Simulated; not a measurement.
# Property card for Ce

Ce (fcc (Cu type), Fm-3m), a = b = c = 4.638 Å, α = β = γ = 90.00°; the cell used has 1 atom.

Space group Fm-3m (No. 225), fcc (Cu type); conventional cell a = 4.6383 Å, b = 4.6383 Å, c = 4.6383 Å, α = 90.00°, β = 90.00°, γ = 90.00°.

Method: the unnamed program at the r²SCAN+D4 level (PAW). Geometry: relaxed at this level of theory. Other levels are named where they apply.

**Cell and energy**

- Volume per atom: 24.95 Å³
- Density: 9.33 g/cm³

**Electronic structure**

* **Electronic character**: metallic (no gap)
* **Density of states at the Fermi level**: 1.3 states/eV per atom (mean over ±0.08 eV)

**Magnetism**

- Magnetic order = non-magnetic (starting moments vanished)

**Mechanics**

- Bulk modulus (Birch–Murnaghan fit) = 45.1 GPa
- Pressure derivative B′ = 4.9
- Elastic constants (relaxed ions, GPa) = C11 = 70.4, C12 = 31.6, C44 = 58.5
- Mechanical stability = stable (all eigenvalues of C positive)
- Hill bulk and shear moduli = 44.5 and 37.6 GPa
- Young's modulus = 88.0 GPa
- Poisson's ratio = 0.17
- Debye temperature from the elastic constants = 225 K

Its a lies over 2 % below tabulated measurements, which for a 4f metal can also mean another valence state (as α- against γ-cerium).

The cell was relaxed with r²SCAN+D4 under the symmetry of its start. The workflow began spin-polarised and lost its moments. The volume lies over 15 % below that of the usual cell of this phase: another minimum, or an error of the functional. The 4f shell is in the valence. No Hubbard U is applied. The pairwise dispersion correction was not fitted to metals. As this level gives no gap, shear constants depend on the k-mesh and smearing (Fermi–Dirac, 0.1 eV here). On the denser mesh and wider smearing of the elastic run this cell carries a stress of 0.3 GPa. Spin–orbit coupling is left out wherever it is not named.

Potentials: the later of the program's two PAW sets.
